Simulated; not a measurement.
Input:

Input:
```yaml
crystal:
  lattice:
    - [1.380378113, 0.7969616751, 4.5321274833]
    - [-1.380378113, 0.7969616751, 4.5321274833]
    - [0.0, -1.5939233503, 4.5321274833]
  atoms:
    - { symbol: Ag, position: [0.0, 0.0, 0.0] }
    - { symbol: Pd, position: [0.5, 0.5, 0.5] }
kpoints:
  mp_grid: { grid: [17, 17, 17] }
basis: { xc_grid: 2 }
hamiltonian:
  xc: lda
  pseudopotentials: { kind: paw }
scf:
  occupations: { method: gaussian, width: 0.1 }
relax:
  f_tol: 0.002
  max_steps: 60
  cell: { stress_tol: 0.015 }
output: { eigenvalues: true }
```

Output (shortened):

```
basis.fft_grid_basis auto: the FFT boxes are laid along the combinations [[1, 0, -1], [0, 1, -1], [0, 0, 1]] of the cell's own vectors, 2.761, 2.761 and 4.804 …
Pseudopotential: Ag, paw, valence charge 19
Pseudopotential: Pd, paw, valence charge 18
Functional definition: SPW92
Crystal: 2 atoms, lattice volume = 29.915 Å³
Basis set: ecut = 420 eV, 579 PW (Γ), FFT grids on a1−a3, a2−a3, a3, exchange–correlation on 40×40×72 points (8 copies of the dense FFT grid, shifted against one another)
Bands: 23, of which v1, the nominal top of the filled ones, is band 19 counted from 1 (18 counted from 0)
Symmetry: 12 space group operations
Space group: R-3m (ITA 166), of the structure as read, at distance tolerance 3.1e-5 Å
k-points: 489 of 4913
SCF iter   1: F=—  HF=-14302.876029 eV  |F-HF|=—  |Δ(HF+E_count)|=         —  Δρ=1.48e-2  dr2=6.28e-2  ethr=1.77e-3  ⟨swp⟩=5.1  Hψ=44499  notcnv=0
preconditioner: auto → Kerker (q_TF=auto, 2.827 Å⁻¹)
SCF iter   2: F=—  HF=-14302.864988 eV  |F-HF|=—  |Δ(HF+E_count)|=   1.10e-2  Δρ=6.02e-3  dr2=1.20e-2  ethr=1.70e-4  ⟨swp⟩=1.2  Hψ=15326  notcnv=0
SCF iter   3: F=—  HF=-14302.862479 eV  |F-HF|=—  |Δ(HF+E_count)|=   2.51e-3  Δρ=1.24e-3  dr2=9.29e-4  ethr=3.23e-5  ⟨swp⟩=2.3  Hψ=16032  notcnv=0
SCF iter   4: F=—  HF=-14302.862269 eV  |F-HF|=—  |Δ(HF+E_count)|=   2.11e-4  Δρ=3.40e-4  dr2=1.17e-4  ethr=2.51e-6  ⟨swp⟩=1.0  Hψ=11134  notcnv=0
SCF iter   5: F=—  HF=-14302.862235 eV  |F-HF|=—  |Δ(HF+E_count)|=   3.38e-5  Δρ=1.23e-4  dr2=3.44e-6  ethr=3.15e-7  ⟨swp⟩=2.0  Hψ=14723  notcnv=0
SCF iter   6: F=—  HF=-14302.862239 eV  |F-HF|=—  |Δ(HF+E_count)|=   4.62e-6  Δρ=3.10e-5  dr2=3.09e-7  ethr=9.28e-9  ⟨swp⟩=2.0  Hψ=18248  notcnv=0
SCF iter   7: F=-14302.862239 eV  HF=-14302.862239 eV  |F-HF|=5.73e-9  |Δ(HF+E_count)|=   5.37e-8  Δρ=6.54e-6  dr2=1.09e-8  ethr=2.70e-10  ⟨swp⟩=5.9  Hψ=43259  notcnv=0
SCF 1 converged in 7 iterations: F = -14302.862239 eV  dr2 = 1.09e-8
relax step   1: F+E_penalty+E_count = -14302.86223930 eV  Δ(F+E_penalty+E_count) = +0.000e0 eV  max|allowed force component| = 0.0 eV/Å  Δτ_max = 0.0000 Å  P = +0.096 GPa  Ω = 29.915 Å³  (7 SCF iters, dr2 threshold 1.00e-7 eV, accepted)
Crystal: 2 atoms, lattice volume = 29.944 Å³
Basis set: ecut = 420 eV, 585 PW (Γ), FFT grids on a1−a3, a2−a3, a3, exchange–correlation on 40×40×72 points (8 copies of the dense FFT grid, shifted against one another)
iter 1 solved again at ethr=5.01e-8 eV; its pass at ethr=3.10e-3 eV (dr2=1.85e-5 eV) is discarded
SCF iter   1: F=—  HF=-14302.862286 eV  |F-HF|=—  |Δ(HF+E_count)|=         —  Δρ=2.02e-4  dr2=9.39e-6  ethr=5.01e-8  ⟨swp⟩=2.3  Hψ=52358  notcnv=0
preconditioner: auto → Kerker (q_TF=auto, 2.826 Å⁻¹)
SCF iter   2: F=—  HF=-14302.862284 eV  |F-HF|=—  |Δ(HF+E_count)|=   1.91e-6  Δρ=1.07e-4  dr2=1.52e-6  ethr=2.54e-8  ⟨swp⟩=1.8  Hψ=12274  notcnv=0
SCF iter   3: F=—  HF=-14302.862283 eV  |F-HF|=—  |Δ(HF+E_count)|=   4.01e-7  Δρ=3.76e-5  dr2=5.39e-7  ethr=4.10e-9  ⟨swp⟩=2.1  Hψ=17610  notcnv=0
SCF iter   4: F=-14302.862283 eV  HF=-14302.862283 eV  |F-HF|=2.01e-8  |Δ(HF+E_count)|=   9.12e-8  Δρ=1.01e-5  dr2=3.16e-8  ethr=5.41e-10  ⟨swp⟩=4.1  Hψ=34371  notcnv=0
SCF 2 converged in 4 iterations: F = -14302.862283 eV  dr2 = 3.16e-8
relax step   2: F+E_penalty+E_count = -14302.86228318 eV  Δ(F+E_penalty+E_count) = -4.388e-5 eV  max|allowed force component| = 0.0 eV/Å  Δτ_max = 0.0000 Å  P = -0.082 GPa  Ω = 29.944 Å³  energy of the carried Pulay correction = -4.891e-6 eV  (4 SCF iters, …
Crystal: 2 atoms, lattice volume = 29.917 Å³
iter 1 solved again at ethr=2.97e-8 eV; its pass at ethr=3.10e-3 eV (dr2=1.10e-5 eV) is discarded
SCF iter   1: F=—  HF=-14302.862289 eV  |F-HF|=—  |Δ(HF+E_count)|=         —  Δρ=1.64e-4  dr2=1.04e-5  ethr=2.97e-8  ⟨swp⟩=2.2  Hψ=52583  notcnv=0
preconditioner: auto → Kerker (q_TF=auto, 2.827 Å⁻¹)
SCF iter   2: F=—  HF=-14302.862287 eV  |F-HF|=—  |Δ(HF+E_count)|=   1.73e-6  Δρ=6.56e-5  dr2=7.89e-7  ethr=2.81e-8  ⟨swp⟩=2.0  Hψ=12712  notcnv=0
SCF iter   3: F=—  HF=-14302.862287 eV  |F-HF|=—  |Δ(HF+E_count)|=   1.92e-7  Δρ=3.07e-5  dr2=3.33e-7  ethr=2.13e-9  ⟨swp⟩=2.2  Hψ=17608  notcnv=0
SCF iter   4: F=-14302.862287 eV  HF=-14302.862287 eV  |F-HF|=1.10e-8  |Δ(HF+E_count)|=   7.13e-8  Δρ=7.66e-6  dr2=1.70e-8  ethr=6.00e-11  ⟨swp⟩=3.0  Hψ=40456  notcnv=0
SCF 3 converged in 4 iterations: F = -14302.862287 eV  dr2 = 1.70e-8
relax step   3: F+E_penalty+E_count = -14302.86228653 eV  Δ(F+E_penalty+E_count) = -3.354e-6 eV  max|allowed force component| = 0.0 eV/Å  Δτ_max = 0.0000 Å  P = +0.083 GPa  Ω = 29.917 Å³  energy of the carried Pulay correction = -4.738e-7 eV  (4 SCF iters, …
Crystal: 2 atoms, lattice volume = 29.931 Å³
iter 1 solved again at ethr=8.66e-9 eV; its pass at ethr=3.10e-3 eV (dr2=3.20e-6 eV) is discarded
SCF iter   1: F=—  HF=-14302.862290 eV  |F-HF|=—  |Δ(HF+E_count)|=         —  Δρ=9.23e-5  dr2=2.90e-6  ethr=8.66e-9  ⟨swp⟩=2.2  Hψ=52501  notcnv=0
preconditioner: auto → Kerker (q_TF=auto, 2.826 Å⁻¹)
SCF iter   2: F=—  HF=-14302.862289 eV  |F-HF|=—  |Δ(HF+E_count)|=   4.98e-7  Δρ=3.52e-5  dr2=2.01e-7  ethr=7.84e-9  ⟨swp⟩=2.0  Hψ=12957  notcnv=0
SCF iter   3: F=—  HF=-14302.862289 eV  |F-HF|=—  |Δ(HF+E_count)|=   5.29e-8  Δρ=1.61e-5  dr2=7.84e-8  ethr=5.42e-10  ⟨swp⟩=2.1  Hψ=17824  notcnv=0
SCF iter   4: F=—  HF=-14302.862289 eV  |F-HF|=—  |Δ(HF+E_count)|=   1.67e-8  Δρ=4.03e-6  dr2=3.89e-9  ethr=2.12e-10  ⟨swp⟩=1.0  Hψ=11249  notcnv=0
SCF iter   5: F=—  HF=-14302.862289 eV  |F-HF|=—  |Δ(HF+E_count)|=   1.04e-9  Δρ=1.08e-6  dr2=7.66e-10  ethr=1.05e-11  ⟨swp⟩=2.6  Hψ=18460  notcnv=0
SCF iter   6: F=—  HF=-14302.862289 eV  |F-HF|=—  |Δ(HF+E_count)|=  1.47e-10  Δρ=5.24e-7  dr2=1.10e-10  ethr=2.07e-12  ⟨swp⟩=1.2  Hψ=12141  notcnv=0
SCF iter   7: F=—  HF=-14302.862289 eV  |F-HF|=—  |Δ(HF+E_count)|=  2.00e-11  Δρ=1.37e-7  dr2=5.37e-12  ethr=1.00e-12  ⟨swp⟩=1.0  Hψ=11247  notcnv=0
SCF iter   8: F=-14302.862289 eV  HF=-14302.862289 eV  |F-HF|=3.64e-12  |Δ(HF+E_count)|=    0.00e0  Δρ=1.60e-8  dr2=8.51e-14  ethr=1.00e-12  ⟨swp⟩=4.4  Hψ=37154  notcnv=0
SCF 4 converged in 8 iterations: F = -14302.862289 eV  dr2 = 8.51e-14
relax step   4: F+E_penalty+E_count = -14302.86228937 eV  Δ(F+E_penalty+E_count) = -6.196e-6 eV  max|allowed force component| = 0.0 eV/Å  Δτ_max = 0.0000 Å  P =  0.000 GPa  Ω = 29.931 Å³  energy of the carried Pulay correction = -2.691e-6 eV  (8 SCF iters, accepted)
Crystal: 2 atoms, lattice volume = 29.931 Å³
iter 1 solved again at ethr=1.04e-8 eV; its pass at ethr=3.10e-3 eV (dr2=3.84e-6 eV) is discarded
SCF iter   1: F=—  HF=-14302.862291 eV  |F-HF|=—  |Δ(HF+E_count)|=         —  Δρ=4.09e-5  dr2=1.27e-8  ethr=1.04e-8  ⟨swp⟩=3.9  Hψ=75071  notcnv=0
preconditioner: auto → Kerker (q_TF=auto, 2.826 Å⁻¹)
SCF iter   2: F=—  HF=-14302.862291 eV  |F-HF|=—  |Δ(HF+E_count)|=   3.62e-7  Δρ=2.09e-5  dr2=5.09e-9  ethr=3.44e-11  ⟨swp⟩=2.1  Hψ=16719  notcnv=0
SCF iter   3: F=—  HF=-14302.862291 eV  |F-HF|=—  |Δ(HF+E_count)|=   5.28e-8  Δρ=7.71e-6  dr2=6.54e-10  ethr=1.37e-11  ⟨swp⟩=2.1  Hψ=13017  notcnv=0
SCF iter   4: F=—  HF=-14302.862291 eV  |F-HF|=—  |Δ(HF+E_count)|=   8.26e-9  Δρ=5.53e-7  dr2=9.30e-11  ethr=1.77e-12  ⟨swp⟩=1.0  Hψ=11247  notcnv=0
SCF iter   5: F=—  HF=-14302.862291 eV  |F-HF|=—  |Δ(HF+E_count)|=  1.82e-11  Δρ=1.38e-7  dr2=6.28e-12  ethr=1.00e-12  ⟨swp⟩=1.0  Hψ=11247  notcnv=0
SCF iter   6: F=-14302.862291 eV  HF=-14302.862291 eV  |F-HF|=1.82e-12  |Δ(HF+E_count)|=    0.00e0  Δρ=3.60e-8  dr2=4.27e-13  ethr=1.00e-12  ⟨swp⟩=4.0  Hψ=36632  notcnv=0
SCF 5 converged in 6 iterations: F = -14302.862291 eV  dr2 = 4.27e-13
relax step   5: F+E_penalty+E_count = -14302.86229116 eV  Δ(F+E_penalty+E_count) = -1.784e-6 eV  max|allowed force component| = 0.0 eV/Å  Δτ_max = 0.0000 Å  P = +0.000 GPa  Ω = 29.931 Å³  stress off target by 1.46e-4 GPa  SCF on the basis re-selected at this …
basis re-selected at this cell: Δ(F+E_penalty+E_count) = -1.784e-6 eV, ΔP = +0.000 GPa vs the last step
the relaxation is at rest under the 12 symmetry operations that the run kept from its start: a minimum is not shown …
SCF converged after 6 iterations
Stability not checked: this state was not tested for a lower state beside it, because too few of the mixer's solves of this state at the end of the SCF gave a …
Free energy (F): -14302.862291 eV
Harris-Foulkes:  -14302.862291 eV  (|F-HF|=1.82e-12)
Internal energy: -14302.858829 eV  (E = F + TS)
E sigma→0 (E₀):  -14302.860560 eV
Entropy (-TS):   -0.003462 eV (-1.731 meV/atom)
Fermi energy:    19.362542 eV
--- Per-component energies (eV) ---
  E_band       = -333.481799
  E_kinetic    = 1043.578114
  E_local      = -3773.823407  (includes V_loc(G=0)·N_el)
  E_nonlocal   = 309.431863
  E_hartree    = 1640.011891
  E_xc         = -352.572929
  E_vxc        = -447.529756  (∫ρ·V_xc dr)
  E_paw        = -7393.194162  (= ΣΔE_a)
  E_vpaw       = -745.162820  (= ΣTr[D̂ρ^β])
  E_aug_tail   = 0.000456  (compensation charges beyond the density's cutoff)
  E_ewald      = -5777.696197
  E_core_change = 1.405541  (= ΣΔE_core)
  E_smearing   = -0.003462  (= −TS)
  E_closure    = 0.000000  (closes the sum)
  Σ components = -14302.862291   (vs F -14302.862291, Δ=0.00e0)
  [band-id]    e_kinetic+e_local+e_nonlocal+2·e_hartree+e_vxc+e_vpaw+e_augmentation_tail = -333.481768   (vs E_band -333.481799, Δ=3.10e-5)
--- Forces (eV/Å), atoms counted from 1 ---
  atom   1  Ag     0.00000000     0.00000000     0.00000000
  atom   2  Pd     0.00000000     0.00000000     0.00000000
  max |Σ_I F_I| component: 0.0 eV/Å
--- Stress (GPa, compression-positive) ---
       -0.000007       0.000000       0.000000
        0.000000      -0.000007       0.000000
        0.000000       0.000000       0.000146
  P = ⅓ Tr σ = 0.0000 GPa (0.000 kbar)
--- Band table (eV; the first three rows and the last of 489) ---
  k-point 0: bands = ["-72.1752", "-64.4235", "-35.7092", "-35.6238", "-35.6238", "-30.1540", "-30.0824", "-30.0824", "11.5282", "13.1797", "14.7743", "14.7743", "15.7088", "15.7088", "15.8085", "17.2529", "17.2529", "18.7788", "18.7788", "19.6152", …
  k-point 1: bands = ["-72.1745", "-64.4223", "-35.7081", "-35.6311", "-35.6256", "-30.1528", "-30.0930", "-30.0850", "11.6425", "13.2521", "14.7337", "14.8355", "15.6302", "15.7207", "15.8539", "17.1877", "17.3030", "18.2926", "18.7520", "20.2317", …
  k-point 2: bands = ["-72.1723", "-64.4189", "-35.7052", "-35.6521", "-35.6308", "-30.1494", "-30.1235", "-30.0924", "11.9744", "13.4538", "14.6299", "15.0138", "15.4123", "15.7489", "15.9769", "17.0118", "17.4578", "17.6944", "18.6753", "21.2020", …
  k-point 488: bands = ["-72.1744", "-64.4224", "-35.7046", "-35.6311", "-35.6256", "-30.1589", "-30.0931", "-30.0851", "12.7598", "13.7726", "14.8206", "14.9368", "15.0019", "15.8077", "16.1338", "16.7213", "16.8283", "16.9387", "18.3993", "18.4543", …
--- Relaxed structure (4 steps of the walk, 3 accepted, 1 SCFs on fresh bases) ---
  F+E_penalty+E_count = -14302.86229116 eV   max|allowed force component| = 0.0 eV/Å   (the final SCF, on the basis selected at the relaxed cell)
  cell:  # Å, volume = 29.9308 Å³
    - [1.3796407440271492, 0.7965359549323563, 4.539366347298762]
    - [-1.3796407440271492, 0.7965359549323563, 4.539366347298762]
    - [0.0, -1.5930719099147934, 4.539366347289975]
  atoms:
    - { symbol: Ag, position: [0.0, 0.0, 0.0] }
    - { symbol: Pd, position: [0.4999999999999999, 0.4999999999999999, 0.5] }
```

Cost: about 80 core-seconds (a rough figure) on shared cores.

The workflow started from a Materials Project entry (that database holds measured and hypothetical structures alike); the Crystallography Open Database copy checked does not list it. With Ag and Pd taken as one species the cell comes close to the higher symmetry Fm-3m (it is slightly stretched along the threefold axis), so it may be an ordered model of a mixed-site phase. Whether it is the stable phase at ambient conditions was not checked. Symmetry was held in the LDA relaxation; its stability against distortions is not shown here. The run is not spin-polarised. Spin–orbit coupling is left out wherever it is not named.

Potentials: the later of the program's two PAW sets.

The program is a plane-wave DFT code.
